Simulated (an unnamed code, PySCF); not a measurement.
A molecule has these computed properties:

| Quantity | Value |
|---|---|
| dipole moment (r2SCAN/def2-TZVPD, PySCF; gas phase, geometry PBE0-D3(BJ)/def2-TZVPD) | 0.30 D |
| mean static polarisability (ωB97X/def2-TZVPD, PySCF; gas phase, geometry PBE0-D3(BJ)/def2-TZVPD) | 34.1 bohr³ |
| mean static polarisability (B3LYP/def2-TZVPD, PySCF; gas phase, geometry PBE0-D3(BJ)/def2-TZVPD) | 34.3 bohr³ |
| atomisation energy De (CCSD(T)/CBS(cc-pVQZ,cc-pV5Z), the unnamed code; geometry B3LYP-D3(BJ)/def2-TZVP (unnamed code). Frozen core, no spin-orbit coupling) | 582.7 kJ/mol |
| mean static polarisability (PBE/def2-TZVPD, PySCF; gas phase, geometry PBE0-D3(BJ)/def2-TZVPD) | 34.9 bohr³ |
| vertical electron affinity (to the singlet; negative means unbound) (CCSD(T)/CBS(aug-cc-pVTZ,aug-cc-pVQZ), the unnamed code; geometry B3LYP-D3(BJ)/def2-TZVP (unnamed code). Frozen core, no spin-orbit coupling) | 1.29 eV |
| atomisation energy (CCSD(T)/CBS(cc-pVQZ,cc-pV5Z) + [CCSDT(Q) - CCSD(T)]/cc-pVQZ + [CCSDTQ - CCSDT(Q)]/cc-pVDZ, the unnamed code; electronic, to ground-state atoms. No spin-orbit coupling) | 139.4 kcal/mol |
| dipole moment (ωB97X/def2-TZVPD, PySCF; gas phase, geometry PBE0-D3(BJ)/def2-TZVPD) | 0.29 D |
| dipole moment (B3LYP/def2-TZVPD, PySCF; gas phase, geometry PBE0-D3(BJ)/def2-TZVPD) | 0.19 D |

Q: To which candidate do these values belong?
A. H2As (SMILES [AsH2], multiplicity 2)
B. As2 (SMILES [As]#[As])
C. H3As⁺ (arsine cation, charge +1, multiplicity 2)
D. H3As (SMILES [AsH3])

A: A, H2As (SMILES [AsH2], multiplicity 2). The others differ: H3As⁺ (arsine cation, charge +1, multiplicity 2) has mean static polarisability 23.9 bohr³ (PBE/def2-TZVPD, PySCF; gas phase, geometry r2SCAN-D4/def2-TZVPD) and mean static polarisability 23.7 bohr³ (ωB97X/def2-TZVPD, PySCF; gas phase, geometry B3LYP-D3(BJ)/def2-TZVPD); H3As (SMILES [AsH3]) has atomisation energy De 913.5 kJ/mol (CCSD(T)/CBS(cc-pVQZ,cc-pV5Z), the unnamed code) and atomisation energy 218.6 kcal/mol (CCSD(T)/CBS(cc-pVQZ,cc-pV5Z) + [CCSDT(Q) - CCSD(T)]/cc-pVQZ + [CCSDTQ - CCSDT(Q)]/cc-pVDZ, the unnamed code); As2 (SMILES [As]#[As]) has dipole moment 0.00 D (ωB97X/def2-TZVPD, PySCF; gas phase, geometry PBE-D3(BJ)/def2-TZVP) and mean static polarisability 62.3 bohr³ (ωB97X/def2-TZVPD, PySCF; gas phase, geometry PBE-D3(BJ)/def2-TZVP).
